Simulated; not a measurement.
**Formation energy of MoSi2-type PaF2**

Computed with an electronic-structure code (plane waves, PAW, 420 eV cutoff): PBE, scalar-relativistic, collinear spin, 14×14×14 k-mesh, Gaussian smearing of 0.05 eV; PAW files: the program's generated set soft_2.

The structure was built from a prototype; whether the compound forms in it isn't claimed.

The structure is tetragonal, space group I4/mmm (No. 139). Conventional cell: a = 3.391 Å, b = 3.391 Å, c = 7.639 Å, α = 90.00°, β = 90.00°, γ = 90.00°. Around Pa (site symmetry 4/mmm) lie 10 F at 2.52 to 2.73 Å. F (site symmetry 4mm) has 5 Pa at 2.52 to 2.73 Å and 5 F at 2.61 to 2.69 Å as nearest neighbours. (Neighbours are counted to 15 % beyond the shortest distance.)

The elements were computed in their standard states (gases as isolated molecules) with the same datasets, cutoff and functional (metals past bismuth relaxed, though not below 94.5 % of their measured volumes, the rest of the way estimated from pressure and bulk modulus). The compound's run is ferromagnetic, with site spin moments Pa 1.43 μB. Absolute energies hang on the potentials; compare differences alone.

Energy of the relaxed cell (3 atoms, smearing extrapolated to zero): -15266.299 eV. Elements, in eV/atom: Pa -13647.811, F -805.594.

Problem. What is the formation energy?

Solution. [-15266.299 − (1 × -13647.811 + 2 × -805.594)] / 3 = -2.43 eV/atom, or -235 kJ per mole of atoms.

The value is for 0 K, without zero-point energy and without any correction for the binding of gas molecules. Uncorrected semilocal values for oxides, chalcogenides and halides often miss by tenths of an eV an atom. A negative value shows stability against the elements alone, not against other compounds or structures.

Without a U or exact exchange the f states pile up at the Fermi level, so the metal found here may be the functional's error. The equation of state has an unusual shape (B0′ outside 2.8 to 7.5), so B0 is less sure. These numbers lack spin–orbit coupling. Site moments are of spin, integrated over atomic spheres.

Cost: 8 of the runs behind this (inputs of 3 atoms) needed 73 s to 2.6 min of wall time each (median 1.9 min), on 2 threads (processor not recorded). The program was a development build.
